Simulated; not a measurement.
LaGe2Ru2:
```
CELL_PARAMETERS angstrom
     -2.16272     2.16272     5.09651
      2.16272    -2.16272     5.09651
      2.16272     2.16272    -5.09651
ATOMIC_POSITIONS crystal
  La 0.00000 0.00000 0.00000
  Ge 0.63576 0.63576 0.00000
  Ge 0.36424 0.36424 0.00000
  Ru 0.25000 0.75000 0.50000
  Ru 0.75000 0.25000 0.50000
```

Relaxed with PBE.

### Question
Which orbitals make up the states near the Fermi level in DFT-PBE with PAW potentials?

### Answer
Within 0.5 eV of the Fermi level: Ru 4d 51 %, La 5d 21 %, Ge 4p 15 %. Projections are on Löwdin-orthogonalised atomic valence shells; empty p or d shells of many metals are not among them.

### Question
Tabulate the density of states.

### Answer
States/eV per cell of 5 atoms, in 0.25 eV bins, energy from the Fermi level.

```csv
E (eV),total,Ru 4d,La 4f,Ge 4p
-7.85,1.82,0.32,0.01,0.10
-7.60,0.29,0.05,0.00,0.02
-7.35,0.00,0.00,0.00,0.00
-7.10,0.00,0.00,0.00,0.00
-6.85,0.00,0.00,0.00,0.00
-6.60,0.00,0.00,0.00,0.00
-6.35,0.00,0.00,0.00,0.00
-6.10,0.00,0.00,0.00,0.00
-5.85,0.00,0.00,0.00,0.00
-5.60,0.00,0.00,0.00,0.00
-5.35,0.00,0.00,0.00,0.00
-5.10,0.09,0.03,0.00,0.04
-4.85,1.10,0.37,0.00,0.48
-4.60,3.15,1.11,0.01,1.31
-4.35,3.08,1.05,0.01,1.33
-4.10,2.73,0.92,0.01,1.19
-3.85,3.71,1.68,0.02,1.38
-3.60,3.80,2.11,0.02,1.20
-3.35,4.40,2.23,0.02,1.56
-3.10,4.96,2.76,0.03,1.48
-2.85,6.67,3.81,0.05,1.96
-2.60,7.53,4.74,0.06,1.88
-2.35,6.06,3.71,0.05,1.40
-2.10,3.01,1.96,0.04,0.64
-1.85,5.01,3.70,0.04,0.68
-1.60,5.55,4.06,0.06,0.66
-1.35,7.23,5.58,0.07,0.65
-1.10,6.93,5.57,0.08,0.52
-0.85,5.81,4.57,0.10,0.53
-0.60,5.39,4.19,0.09,0.49
-0.35,3.45,2.14,0.06,0.48
-0.10,2.56,1.36,0.08,0.35
0.15,2.21,0.93,0.10,0.39
0.40,2.37,0.89,0.14,0.39
0.65,1.89,0.67,0.19,0.28
0.90,2.37,0.84,0.25,0.36
1.15,3.64,1.74,0.34,0.45
1.40,4.94,2.55,0.53,0.74
1.65,5.57,2.32,1.29,0.76
1.90,3.40,0.67,1.73,0.32
2.15,12.78,0.73,10.69,0.39
```

Space group I4/mmm. The first step of the workflow began from a Materials Project structure, measured or hypothetical; the Crystallography Open Database copy checked does not list it. Whether it is the stable phase at ambient conditions was not checked. The PBE relaxation kept the symmetry of its start; its stability against distortions is not shown here. The run is not spin-polarised. Scalar-relativistic: spin–orbit coupling is off unless named, which matters more the heavier the elements.

Potentials: the earlier of the program's two PAW sets.
